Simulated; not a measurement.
Q: Each is relaxed and computed with plane-wave PAW PBE. Which is the only metal?
(A) GaSb, P6_422 (Ga on 3c, Sb on 3d)
(B) GaSe, P6_3/mmc (Ga on 4f, Se on 4f)
(C) BAs, P6_422 (B on 3c, As on 3d)
(D) GaP, zinc blende

A: A, GaSb, P6_422 (Ga on 3c, Sb on 3d). GaSb: metal; GaSe: gap 1.34 eV; GaP: gap 1.58 eV (direct in PBE at its relaxed cell, though the real crystal's gap is indirect); BAs: gap 0.48 eV (indirect). Typed or built starts, not in the databases checked: GaSb, P6_422 (Ga on 3c, Sb on 3d); BAs, P6_422 (B on 3c, As on 3d). Not the usual ambient phase: GaSb, P6_422 (Ga on 3c, Sb on 3d); BAs, P6_422 (B on 3c, As on 3d). Relaxed far from the usual cell of the phase: GaSe, P6_3/mmc (Ga on 4f, Se on 4f). Weakly bound layers, chains or molecules computed without a dispersion correction, so cells and soft constants are ill determined: GaSe, P6_3/mmc (Ga on 4f, Se on 4f). All cells were relaxed under the symmetry of their starts (and spin orders); stability against distortions was not tested throughout. Spin–orbit coupling is left out wherever it is not named.

Potentials: the earlier of the program's two PAW sets.
